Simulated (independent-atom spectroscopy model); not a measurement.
Ion backscattering of CeAl₂

Material: CeAl₂, density 4.942 g/cm³ (from a cell in the Crystallography Open Database). Simulated ion backscattering from a thin film (Rutherford cross sections with L'Ecuyer screening, mean atomic weights, no energy loss or resonances); ideal resolution, and atoms about as light as the ion give no peak.

Conditions: 0.2 MeV ¹H ions, scattering angle 170°.

```tsv
energy (keV)	assignment	relative intensity	kinematic factor	cross section (b/sr)
172.4	Al	10.5	0.8622	5.50
194.4	Ce	100.0	0.9719	105
```

Q: How do the shares of the listed intensity compare with the atomic fractions?

A: Ce: 90.5 % of the intensity, 33.3 % of the atoms; Al: 9.5 % of the intensity, 66.7 % of the atoms. The Rutherford cross section grows roughly as Z².
